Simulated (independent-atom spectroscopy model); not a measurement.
# X-ray reflectivity of Ga₂O₃ / SiO₂

Simulated: specular X-ray reflectivity by Parratt recursion with Névot-Croce roughness and Henke factors; no beam divergence or background; θ is the grazing angle of incidence, not 2θ. Photon energy 8047.8 eV; layers from the top.

```
layer  density (g/cm³)  thickness (nm)  roughness of its top (nm)
Ga₂O₃             5.53            6.01                       0.16
 SiO₂              2.2       substrate                       0.31
```

| θ (°) | log₁₀ R |
| --- | --- |
| 0.1 | -0.01 |
| 0.15 | -0.01 |
| 0.2 | -0.02 |
| 0.25 | -0.28 |
| 0.3 | -0.49 |
| 0.35 | -0.69 |
| 0.4 | -0.90 |
| 0.45 | -1.12 |
| 0.5 | -1.36 |
| 0.55 | -1.62 |
| 0.6 | -1.91 |
| 0.65 | -2.24 |
| 0.7 | -2.63 |
| 0.75 | -3.07 |
| 0.8 | -3.40 |
| 0.85 | -3.34 |
| 0.9 | -3.15 |
| 0.95 | -3.03 |
| 1 | -2.96 |
| 1.05 | -2.95 |
| 1.1 | -2.98 |
| 1.15 | -3.05 |
| 1.2 | -3.15 |
| 1.25 | -3.29 |
| 1.3 | -3.47 |
| 1.35 | -3.69 |
| 1.4 | -3.97 |
| 1.45 | -4.26 |
| 1.5 | -4.46 |
| 1.55 | -4.41 |
| 1.6 | -4.25 |
| 1.65 | -4.11 |
| 1.7 | -4.02 |
| 1.75 | -3.97 |
| 1.8 | -3.96 |
| 1.85 | -3.99 |
| 1.9 | -4.05 |
| 1.95 | -4.15 |
| 2 | -4.28 |
| 2.05 | -4.44 |
| 2.1 | -4.64 |
| 2.15 | -4.86 |
| 2.2 | -5.05 |
| 2.25 | -5.09 |
| 2.3 | -5.00 |
| 2.35 | -4.88 |
| 2.4 | -4.78 |
| 2.45 | -4.72 |
| 2.5 | -4.69 |
| 2.55 | -4.69 |

The reflectivity stays below one half from 0.3° on. Away from its ends the grid shows 3 minima deeper than 0.02 in log₁₀ R, and log₁₀ R is -4.7 at 2.55°.
